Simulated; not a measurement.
Ru:
```
CELL_PARAMETERS angstrom
      2.37915     0.00000     0.00000
      0.00000     2.37915     0.00000
      0.00000     0.00000    26.00000
ATOMIC_POSITIONS crystal
  Ru 0.00000 0.00000 0.50000
```
The layer is periodic in x and y and isolated along z.

In-plane strain on the PBE-relaxed layer, atoms relaxed; plane-wave PAW PBE. Each strained cell holds one atom and is flat by symmetry (P4/mmm under equal strains, Pmmm under strain along x alone), so buckling under compression is not allowed; words on stability below refer to the unstrained layer.

```tsv
strain x / y (%)	ΔE (meV/atom)	tension xx (N/m)	tension yy (N/m)	work function (eV)
-4 / -4	142.9	-11.36	-11.36	5.42
-2 / -2	33.0	-4.96	-4.96	5.46
-1 / 0	2.5	-1.48	-0.79	5.46
0 / 0	0.0	0.00	0.00	5.47
1 / 0	2.4	1.33	0.76	5.47
2 / 2	28.6	3.82	3.82	5.48
4 / 4	106.5	6.73	6.73	5.49
```

Space group P4/mmm (flat square-type). The layer was typed in or built on a layer type; whether it exists free-standing was not checked. It is flat by the symmetry kept. Symmetry was held in the PBE relaxation; whether a distortion lowers the energy is not shown. The workflow began spin-polarised and lost its moments. The cell computed holds one atom, so no antiferromagnetic order was within reach.

Potentials: the later of the program's two PAW sets.
